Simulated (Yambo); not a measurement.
Yambo input for a free-standing MoSe₂ monolayer (symmetry P-6m2, slab cell 16.3 Å high) under biaxial strain of -1.5 % in the plane (a = b = 3.2194 Å, c = 16.3000 Å, α = β = 90.00°, γ = 120.00°), on PBE (stringent potentials; Quantum ESPRESSO, PseudoDojo norm-conserving, 104 Ry, without SOC) wavefunctions on a 24×24×1 mesh:

```
rim_cut
optics
chi
dipoles
kernel
RandQpts= 1000000
RandGvec= 2 Ry
CUTGeo= "slab z"
FFTGvecs= 30 Ry
Chimod= "HARTREE"
NGsBlkXd= 2 Ry
% QpntsRXd
 1 | 1 |
%
% BndsRnXd
 20 | 59 |
%
GrFnTpXd= "R"
% EnRngeXd
 0.0 | 20.0 | eV
%
% DmRngeXd
 0.2 | 0.2 | eV
%
CGrdSpXd= 50
ETStpsXd= 161
% LongDrXd
 1.0 | 0.0 | 0.0 |
%
```

First lines of the file o-*.alpha_q1_inv_rpa_dyson:

```
Polarizability  ( -<<X>> ) @ Q(1):   1.00000000     0.00000000     0.00000000    [q->0 direction]
#
# Polarizability units: length
#
# [ X ] Hartree size     :   57
# [GEN] GF Energies     : Perdew, Burke & Ernzerhof(X)+Perdew, Burke & Ernzerhof(C)
# [GEN] Green`s Function     : Retarded
#
# [GEN] Gauge     : Length
# [GEN] [r,Vnl] included     : yes
#
#    E[1] [eV]     Im(alpha)     Re(alpha)     Im(alpha_o)     Re(alpha_o)
#
     0.000000     -0.29827E-11     14.90213     0.26550E-17     15.50522
     0.125000     0.075097     14.92497     0.079692     15.52944
     0.250000     0.152324     14.99412     0.161721     15.60277
     0.375000     0.233997     15.11145     0.248632     15.72727
     0.500000     0.322840     15.28026     0.343438     15.90655
     0.625000     0.422289     15.50555     0.449959     16.14612
     0.750000     0.536958     15.79449     0.573364     16.45386
     0.875000     0.673405     16.15708     0.721061     16.84084
     1.000000     0.841508     16.60728     0.904308     17.32257
     1.125000     1.057099     17.16463     1.141320     17.92086
     1.250000     1.347466     17.85647     1.463807     18.66630
     1.375000     1.763810     18.71967     1.931878     19.60017
     1.500000     2.410845     19.79320     2.669601     20.76464
     1.625000     3.500687     21.05099     3.929096     22.11969
     1.750000     5.253055     22.16543     5.960844     23.25521
     1.875000     7.271340     22.75862     8.261515     23.72616
     2.000000     9.459398     23.37522     10.73737     24.15762
     2.125000     12.56195     23.84859     14.19940     24.25902
     2.250000     16.98537     22.73189     18.78423     22.25847
     2.375000     20.36626     18.72550     21.36988     17.39719
     2.500000     20.79714     14.07880     20.77233     12.85946
     2.625000     19.25967     10.67358     18.70666     9.991666
     2.750000     16.61215     9.329171     15.96529     9.248532
     2.875000     15.12532     10.25620     14.68533     10.52769
     3.000000     15.52841     11.54036     15.31992     11.94942
     3.125000     17.53741     12.08034     17.53522     12.46175
     3.250000     20.11369     10.73193     20.18956     10.94732
     3.375000     21.76863     7.843676     21.67386     7.869423
     3.500000     21.59767     4.302854     21.14856     4.457495
     3.625000     19.74880     2.150180     19.23186     2.682465
     3.750000     18.73529     1.388460     18.31500     2.171089
```
(The file goes on to the top of the energy range; α is in bohr.) Convergence of the RPA response with its 24×24×1 mesh was not tested.

Geometry strained from the cell relaxed with PBEsol, atoms relaxed again.
